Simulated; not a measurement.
Calculated ⁶⁷Zn NMR of the central transition for LiZnRhF6

Cell: a computed structure from the Materials Project (it need not be an observed phase).

```cif
data_LiZnRhF6
_symmetry_space_group_name_H-M 'P4_2nm'
_symmetry_Int_Tables_number 102
_cell_length_a 4.7625
_cell_length_b 4.7625
_cell_length_c 9.4375
_cell_angle_alpha 90.000
_cell_angle_beta 90.000
_cell_angle_gamma 90.000
loop_
_atom_site_label
_atom_site_type_symbol
_atom_site_symmetry_multiplicity
_atom_site_Wyckoff_symbol
_atom_site_fract_x
_atom_site_fract_y
_atom_site_fract_z
Li Li 2 a 0.5000 0.5000 0.4993
Zn Zn 2 a 0.5000 0.5000 0.1691
Rh Rh 2 a 0.5000 0.5000 0.8325
F7 F 4 c 0.1935 0.8065 0.4965
F11 F 4 c 0.1939 0.8061 0.1689
F15 F 4 c 0.8002 0.1998 0.8342
```

One atom of each set is listed.

Level of theory: DFT, PBE, plane waves and PAW, scalar-relativistic, 420 eV cutoff, Γ-centred 5×5×3 k-points, Fermi–Dirac smearing 0.02 eV.

⁶⁷Zn has I = 5/2 and Q = 122.0 mb (Pyykkö 2018); at 14.1 T its Larmor frequency is ν₀ = 37.6 MHz. Only the quadrupole interaction is simulated: positions count from each site's isotropic chemical shift, and J coupling is left out, as are shift anisotropy and dipolar coupling, which fast spinning averages.

Task: Simulate the second-order pattern (fast magic-angle spinning, Gaussian broadening 0.2 kHz) of site Zn (6 F at 2.06–2.09 Å).

Result: The calculation gives C_Q = 4.61 MHz and η = 0.38, so ν_Q = 0.692 MHz and the centre of gravity lies at -94.6 ppm (-3.56 kHz).

```
offset (kHz)  height
      -9.065       0
      -8.671       5
      -8.277       8
      -7.883       9
      -7.489       9
      -7.095       9
      -6.701      11
      -6.308      32
      -5.914      38
      -5.520      45
      -5.126      64
      -4.732      98
      -4.338      71
      -3.944      65
      -3.550      64
      -3.156      66
      -2.763      75
      -2.369     100
      -1.975      77
      -1.581      62
      -1.187      54
      -0.793      49
      -0.399      16
      -0.005       0
```

The largest force is 0.3 eV/Å, so the atoms aren't at the calculated equilibrium and relaxing them would move these values.

The run behind this (18 atoms in its input) took 32 s (wall time) on one thread of Arm Neoverse V2. The command was `dft run input.yaml --threads 1 --pin off --max-ram 2560MiB --backend cpu --events-out ev --progress --plain --runs-dir out`. The host was shared with other jobs. The program was a development build.
